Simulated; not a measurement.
SnS:
```xyz
8
Lattice="8.4351 0.0000 0.0000 0.0000 3.9071 0.0000 0.0000 0.0000 6.2597" Properties=species:S:1:pos:R:3 pbc="T T T"
Sn     4.0986     0.9768     4.6086
Sn     8.3162     0.9768     4.7810
Sn     4.3364     2.9303     1.6511
Sn     0.1189     2.9303     1.4787
S      5.6908     0.9768     0.5260
S      1.4733     0.9768     2.6038
S      2.7443     2.9303     5.7337
S      6.9618     2.9303     3.6558
```

Relaxed with r²SCAN. Special points in fractions of this cell's reciprocal vectors: Γ (0.000, 0.000, 0.000); X (0.500, 0.000, 0.000); S (0.500, 0.500, 0.000); Y (0.000, 0.500, 0.000); Z (0.000, 0.000, 0.500); U (0.500, 0.000, 0.500); R (0.500, 0.500, 0.500); T (0.000, 0.500, 0.500).

List the band energies nearest the valence-band maximum at these points for DFT-r²SCAN with PAW potentials.

In eV from the valence-band maximum; about four levels below and three above (degenerate sets whole), none deeper than 8.9 eV; points with the same levels are listed once.

```
k                    below                above
-  -----------------------  -------------------
Γ  -2.09 -1.58 -0.36 -0.32       1.81 2.30 2.39
X  -1.38 -1.38 -0.28 -0.28  1.38 1.38 2.95 2.95
S  -2.14 -2.14 -2.14 -2.14  1.41 1.41 1.41 1.41
Y  -2.47 -2.47 -1.61 -1.61  2.34 2.34 2.48 2.48
Z  -1.73 -1.73 -1.00 -1.00  1.58 1.58 2.19 2.19
U  -1.35 -1.35 -1.02 -1.02  1.57 1.57 2.59 2.59
R  -1.63 -1.63 -1.63 -1.63  2.48 2.48 2.48 2.48
T  -1.94 -1.94 -1.01 -1.01  1.07 1.07 2.54 2.54
```

Space group Pnma. The r²SCAN relaxation kept the symmetry of its start. The volume moved by 53 % from the start of the relaxation. Scalar-relativistic: spin–orbit coupling is off unless named, which matters more the heavier the elements.

Potentials: the later of the program's two PAW sets.
